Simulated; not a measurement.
GeSb$_{2}$Te$_{4}$:
```
CELL_PARAMETERS angstrom
      2.13103     1.23035    13.87108
     -2.13103     1.23035    13.87108
      0.00000    -2.46070    13.87108
ATOMIC_POSITIONS crystal
  Ge 0.00000 0.00000 0.00000
  Sb 0.42197 0.42197 0.42197
  Sb 0.57803 0.57803 0.57803
  Te 0.12947 0.12947 0.12947
  Te 0.87053 0.87053 0.87053
  Te 0.29296 0.29296 0.29296
  Te 0.70704 0.70704 0.70704
```

Relaxed with r²SCAN+D4. Special points in fractions of this cell's reciprocal vectors: Γ (0.000, 0.000, 0.000); T (0.500, 0.500, 0.500); H2 (0.828, 0.172, 0.500); H0 (0.500, -0.172, 0.172); L (0.500, 0.000, 0.000); S0 (0.336, -0.336, 0.000); S2 (0.664, 0.000, 0.336); F (0.500, 0.000, 0.500).

**Question.** List the band energies nearest the valence-band maximum at these points for r²SCAN+D4 with spin–orbit coupling in a plane-wave PAW code.

**Answer.** In eV from the valence-band maximum; about four levels below and three above (degenerate sets whole), none deeper than 8.9 eV; points with the same levels are listed once.

```tsv
k	below	above
Γ	-0.71 -0.71 -0.20 -0.20	0.23 0.23 0.57 0.57
T	-1.13 -1.13 0.00 0.00	0.09 0.09 0.58 0.58
H2	-1.24 -1.24 -0.88 -0.88	1.04 1.04 1.40 1.40
L	-1.54 -1.54 -0.93 -0.93	0.68 0.68 1.04 1.04
S0	-1.16 -1.16 -0.93 -0.93	1.14 1.14 1.22 1.22
F	-1.45 -1.45 -0.63 -0.63	0.49 0.49 0.91 0.91
```

Space group R-3m. Symmetry was held in the r²SCAN+D4 relaxation.

Potentials: the later of the program's two PAW sets.
